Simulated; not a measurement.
Here is the system:

ZnCdSe₂:
```cif
data_CdSe2Zn
_chemical_formula_sum 'Zn1 Cd1 Se2'
_space_group_name_H-M_alt 'P 1'
_space_group_IT_number 1
_cell_length_a 4.07132
_cell_length_b 4.07132
_cell_length_c 5.84140
_cell_angle_alpha 90.000
_cell_angle_beta 90.000
_cell_angle_gamma 90.000
loop_
_space_group_symop_operation_xyz
  'x, y, z'
loop_
_atom_site_label
_atom_site_type_symbol
_atom_site_fract_x
_atom_site_fract_y
_atom_site_fract_z
_atom_site_occupancy
Zn1 Zn 0.50000 0.50000 0.50000 1
Cd1 Cd 0.00000 0.00000 0.00000 1
Se1 Se 0.00000 0.50000 0.72660 1
Se2 Se 0.50000 0.00000 0.27340 1
```

This is the LDA-relaxed structure.

All from LDA (plane waves, PAW), unless another level is named. Predict the electronic dielectric constant ε∞ (DFPT).

8.04 (xx = yy), 7.97 (zz).

Next, the static dielectric constant ε0 (ions relaxed, cell fixed)?

11.1 (xx = yy), 10.7 (zz).

Space group P-4m2. The first step of the workflow began from a Materials Project structure, measured or hypothetical; the Crystallography Open Database copy checked does not list it. Whether it is the stable phase at ambient conditions was not checked. The LDA relaxation kept the symmetry of its start; phonons on a q-mesh show no instability. Scalar-relativistic: spin–orbit coupling is off unless named, which matters more the heavier the elements.

Potentials: the later of the program's two PAW sets.
